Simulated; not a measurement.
CmAs in the rocksalt structure

Level of theory: DFT, PBE with spin–orbit coupling, two-component spinors; plane waves to 420 eV with PAW datasets, Γ-centred 10×10×10 mesh, 0.05 eV Gaussian smearing; PAW files: the program's generated set soft_2.

```yaml
crystal:
  lattice:
    - [0.00000, 2.94613, 2.94613]
    - [2.94613, 0.00000, 2.94613]
    - [2.94613, 2.94613, 0.00000]
  atoms:
    - { symbol: Cm, position: [0.50000, 0.50000, 0.50000] }
    - { symbol: As, position: [0.00000, 0.00000, 0.00000] }
```

The start was a prototype's sites filled with these elements; the Crystallography Open Database holds the compound in this structure.

Magnetic state: ferromagnetic, site spin moments Cm 5.83 μB, along [001] (Cartesian), which lowers the symmetry.

The cell has space group Fm-3m (read at 0.01 Å). In it the stress is 0.00, 0.00, -0.01, 0.00, 0.00, 0.00 GPa and the largest force component 0.000 eV/Å. Each change below starts from this cell, without further relaxation. Stress is in GPa, positive in compression, in the order xx, yy, zz, yz, xz, xy; energies are counted from the cell above and are free energies with the smearing's entropy, which match forces and stress in a metal.

Question: What happens when atom 2 (As) is moved by 0.12 Å along y?

Answer: The energy changes by 33.3 meV per cell, and the force on it along the shift is -0.564 eV/Å (−F/u = 4.70 eV/Å²). Stress: -0.05, 1.27, -0.10, 0.00, 0.00, 0.00.
```tsv
atom	Fx (eV/Å)	Fy	Fz
Cm1	0.000	0.564	0.000
As2	0.000	-0.564	0.000
```
In a harmonic crystal the energy would rise by −½F·u = ½ × 4.70 × 0.12² eV = 33.9 meV, which matches.

Question: What stress follows from an engineering strain of -1 % in xy, atoms carried along?

Answer: 0.00, 0.00, -0.02, 0.00, 0.00, 0.31 GPa; the energy changes by 0.5 meV per cell.
The change of the stress over the strain gives a clamped-atom stiffness of about 31 GPa for this component.

Without a U the 5f levels of Cm lie too near the Fermi level, so their share of the states there, and what hangs on it, is overstated. Site moments are of spin, integrated over Gaussian weights of 0.5 Å, which gives about a tenth less on f atoms than spheres do. Only parallel moments were tried, so the real magnetic order may be another.

The open shells may stand above their lowest state.

On the Cm 5f shell the spin moment is 6.44 μB and the orbital moment 0.21 μB, parallel to it, 6.65 μB net (projected on atomic orbitals, along the moments' axis).

Cost: 3 timed runs behind this (inputs of 2 atoms) took 58 to 87 s of wall time each, on 4 threads of Arm Neoverse V1. Launch command: `dft run input.yaml --threads 4 --pin off --max-ram 8192MiB --backend cpu --events-out ev --progress --plain --runs-dir out`. The hosts were shared with other jobs. The program was a development build.
